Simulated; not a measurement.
The relaxed structure here is a generated cell of Hf: the first start was made by a random draw of sites in a space group, and the end was not matched to a known phase here, so it may be hypothetical. Known forms of Hf include space group No. 194.

The end point of a relaxation of Hf. Calculation: r2SCAN (plane waves to 500 eV, PAW, scalar-relativistic).

```xyz
3
Lattice="4.2548 0.0000 0.0000 0.0000 4.2548 0.0000 0.0000 0.0000 4.2548" Properties=species:S:1:pos:R:3 pbc="T T T"
Hf     0.0000     2.1274     0.0000
Hf     0.0000     0.0000     2.1274
Hf     2.1274     0.0000     0.0000
```

### Question
Find the space group and the Wyckoff positions (tolerance 0.01 Å).

### Answer
Space group Pm-3m (No. 221); a = b = c = 4.255 Å, α = β = γ = 90.00°

```json
[
 {"atom": "Hf", "site": "3d", "symmetry": "4/mm.m", "x": "0.0000", "y": "0.0000", "z": "0.5000"}
]
```

### Question
Give the shortest distances between elements (the closest pairs, up to four, under 3.6 Å).

### Answer
Hf–Hf 3.01 Å.

```json
{
  "volume_per_atom": "25.68 Å³",
  "band_gap": "zero (metallic)",
  "Density of states at the Fermi level": "about 1.1 states/eV/atom (0.05 eV Fermi–Dirac broadening, 11×11×11 k-mesh)"
}
```

No spin polarisation in the result.

The run could not lose the symmetry of its start; a randomly shaken copy of 6 atoms returns to this structure.

All atoms sit on sites fixed by symmetry, so only the cell could relax.
